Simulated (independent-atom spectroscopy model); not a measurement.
Simulated survey. Each area is atoms × Dirac-Hartree-Slater cross section × dipole angular factor (unpolarised light) × TPP-2M mean free path, with flat transmission and tabulated elemental binding energies, so there are no chemical shifts. The TPP-2M gap parameter is set to 0, which shortens the paths if the solid is an insulator. At this photon energy non-dipole terms are ignored and TPP-2M is extrapolated. Listed are full shells bound by more than 14 eV, with kinetic energy above 150 eV and area above 1 % of the strongest (a doublet is listed only if both partners pass the cuts on binding and kinetic energy, and then whole if its stronger partner passes 1 %); Auger lines and the 2s levels of N, O and F are left out, and shallow levels are bands in real solids. Conditions: photon energy 9251.7 eV, 60° between source and analyser; density 8.72 g/cm³.

Question: Every element of the compound shows at least one peak. Which elements are present, and in what ratio?

```tsv
binding energy (eV)	relative intensity
48.0	2.5
63.0	1.5
83.6	7.0
95.2	1.6
137.1	4.3
296.3	8.6
311.9	6.6
438.4	3.2
484.9	5.2
493.2	3.8
495.8	14.6
577.8	8.6
691.1	7.8
714.6	23.3
756.5	13.4
884.7	19.6
2040.0	35.7
2116.0	27.2
2551.0	51.2
2909.0	28.1
3174.0	21.9
3929.0	100.0
4038.5	29.5
4156.0	56.3
4465.0	61.4
```

In this model the signal per atom, relative to the largest, is 1.00 for the peak at 2551.0, 0.977 for the peak at 3929.0, 0.577 for the peak at 4038.5.

Answer: CaSn₂Ir. Assignments: 48.0 Ir 5p3/2, 63.0 Ir 5p1/2, 83.6 Sn 4p, 95.2 Ir 5s, 137.1 Sn 4s, 296.3 Ir 4d5/2, 311.9 Ir 4d3/2, 438.4 Ca 2s, 484.9 Sn 3d5/2, 493.2 Sn 3d3/2, 495.8 Ir 4p3/2, 577.8 Ir 4p1/2, 691.1 Ir 4s, 714.6 Sn 3p3/2, 756.5 Sn 3p1/2, 884.7 Sn 3s, 2040.0 Ir 3d5/2, 2116.0 Ir 3d3/2, 2551.0 Ir 3p3/2, 2909.0 Ir 3p1/2, 3174.0 Ir 3s, 3929.0 Sn 2p3/2, 4038.5 Ca 1s, 4156.0 Sn 2p1/2, 4465.0 Sn 2s. Intensity over signal per atom gives Ir 51.2/1.00 ≈ 51, Sn 100.0/0.977 ≈ 100, Ca 29.5/0.577 ≈ 51, in the ratio 1 : 2 : 1.
